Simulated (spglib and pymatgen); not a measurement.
Space group P4₂/mnm (No. 136); a = 4.662 Å, b = 4.662 Å, c = 9.264 Å, α = 90.00°, β = 90.00°, γ = 90.00°

```
atom  site  symmetry       x       y       z
----  ----  --------  ------  ------  ------
Mg      2a      m.mm  0.0000  0.0000  0.0000
Sb      4e      2.mm  0.0000  0.0000  0.3323
O       8j       ..m  0.3016  0.3016  0.3281
O       4f      m.2m  0.3099  0.3099  0.0000
```

**Question.** Do the factor-group analysis of the Γ-point phonons.

**Answer.** Point group 4/mmm, 18 atoms in the primitive cell, 54 modes. Γ = 4A1g + 2A2g + 2B1g + 4B2g + 6Eg + A1u + 5A2u + 5B1u + B2u + 9Eu. Acoustic: A2u + Eu. IR active: 4A2u + 8Eu. Raman active: 4A1g + 2B1g + 4B2g + 6Eg. Silent: 2A2g + A1u + 5B1u + B2u. (Labels as in phonopy's character tables, standard setting.)

Structure: Materials Project mp-3653, relaxed with DFT. By spglib and pymatgen, symprec 0.01 Å.
